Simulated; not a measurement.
Consider the following.

AgI:
Space group P6₃mc (No. 186); a = b = 4.4732 Å, c = 14.9661 Å, α = β = 90.00°, γ = 120.00°

| atom | site | symmetry | x | y | z |
|---|---|---|---|---|---|
| Ag | 2a | 3m. | 0.0000 | 0.0000 | 0.3229 |
| Ag | 2b | 3m. | 0.6667 | 0.3333 | 0.4272 |
| I | 2a | 3m. | 0.0000 | 0.0000 | 0.0145 |
| I | 2b | 3m. | 0.6667 | 0.3333 | 0.2354 |

This is the r²SCAN+D4-relaxed structure.

Q: All from r²SCAN+D4 in a plane-wave PAW code, unless another level is named. Predict the electron effective mass.

A: 0.20, 0.28, 0.28 mₑ (principal values).

Q: Next, the hole effective mass with spin–orbit coupling?

A: 0.40, 0.40, 1.9 mₑ (principal values).

Space group P6_3mc. The workflow started from a Materials Project entry (that database holds measured and hypothetical structures alike). Its sites differ from those of the usual phase in this space group: another stacking or structure type. The r²SCAN+D4 relaxation kept the symmetry of its start; its stability against distortions is not shown here. The run is not spin-polarised. Spin–orbit coupling is left out wherever it is not named.

Potentials: the earlier of the program's two PAW sets.

Edges and masses are those of Kohn–Sham bands, whose gap is no quasiparticle gap.
